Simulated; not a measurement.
A starting guess for TiTe₂:

```
CELL_PARAMETERS angstrom
      0.00000     3.26382     3.26382
      3.26382     0.00000     3.26382
      3.26382     3.26382     0.00000
ATOMIC_POSITIONS crystal
  Ti 0.00000 0.00000 0.00000
  Te 0.25000 0.25000 0.25000
  Te 0.75000 0.75000 0.75000
```

Problem. What pressure does PBEsol (plane waves, PAW) find here?

Solution. 9.7 GPa.

Problem. Cell and atoms are relaxed under the start's symmetry. What changes?

Solution. The volume grows by 11.0 % and the energy changes by -70 meV/atom; space group Fm-3m. Structure at the end of this first relaxation, on a coarse k-mesh:
```
CELL_PARAMETERS angstrom
      0.00000     3.37924     3.37924
      3.37924     0.00000     3.37924
      3.37924     3.37924     0.00000
ATOMIC_POSITIONS crystal
  Ti 0.00000 0.00000 0.00000
  Te 0.25000 0.25000 0.25000
  Te 0.75000 0.75000 0.75000
```

The cell is a constructed one: a structure type filled with these elements; neither database checked (COD, Materials Project) lists it. COD files the formula under space group No. 164, so this cell is another polymorph or a model. Whether it is the stable phase at ambient conditions was not checked. The cell was relaxed with PBEsol under the symmetry of its start; its stability against distortions is not shown here. No spin polarisation was allowed. Spin–orbit coupling is left out wherever it is not named.

Potentials: the later of the program's two PAW sets.
